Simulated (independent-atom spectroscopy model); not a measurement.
# InCuW₂O₈: electron backscattering and penetration

Material: InCuW₂O₈, density 7.62 g/cm³ (from a DFT-relaxed cell). Monte Carlo simulation with 6000 electron tracks, free-atom Dirac elastic cross sections and the Joy-Luo stopping power; no straggling, secondaries or channelling.

Beam tilt 60° from the normal.

```csv
beam (keV),backscatter coefficient,mean exit energy / beam energy,depth holding 99 % of tracks (nm),median deposition depth (nm),radius holding 90 % of exits (nm)
3,0.51,0.74,60,14,37
5,0.52,0.76,130,31,77
20,0.57,0.80,1100,290,650
```

Run: 0.54 s of CPU time on 1 thread of Intel(R) Xeon(R) Processor @ 2.60GHz (shared host), peak memory 0.87 GiB.
